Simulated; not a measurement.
MgTe (NiAs type, P6_3/mmc) under volume change, the unnamed program at the HSE06 level (PAW), shape and atoms relaxed at each volume.

```
V (Å³/atom)  E − E(relaxed) (meV/atom)  P (GPa)  gap on the k-mesh (eV)
-----------  -------------------------  -------  ----------------------
23.751                            39.3     5.81                    1.51
24.534                            16.5     3.56                    1.51
25.317                             [?]      [?]                     [?]
26.100                             0.0     0.00                    1.50
26.883                             3.5    -1.41                    1.49
27.666                             [?]      [?]                     [?]
28.448                            28.8    -3.64                    1.46
```

Task: Fill in the missing entries.

Result: 
- 27.666, E − E(relaxed) (meV/atom): 13.4
- 27.666, P (GPa): -2.61
- 27.666, gap on the k-mesh (eV): 1.48
- 25.317, E − E(relaxed) (meV/atom): 3.9
- 25.317, P (GPa): 1.64
- 25.317, gap on the k-mesh (eV): 1.50

Task: What does a third-order Birch–Murnaghan fit give for V₀, B₀ and B′?

Result: V₀ = 26.10 Å³/atom, B₀ = 50.6 GPa, B′ = 4.2.

NiAs-type MgTe is known as a high-pressure phase. The starting cell here was generated by putting the elements on the sites of the structure type; the Crystallography Open Database copy checked does not list it. COD files the formula under space group No. 186. Whether it is the stable phase at ambient conditions was not checked. Symmetry was held in the HSE06 relaxation; whether a distortion lowers the energy is not shown. Scalar-relativistic: spin–orbit coupling is off unless named, which matters more the heavier the elements.

Potentials: the later of the program's two PAW sets.
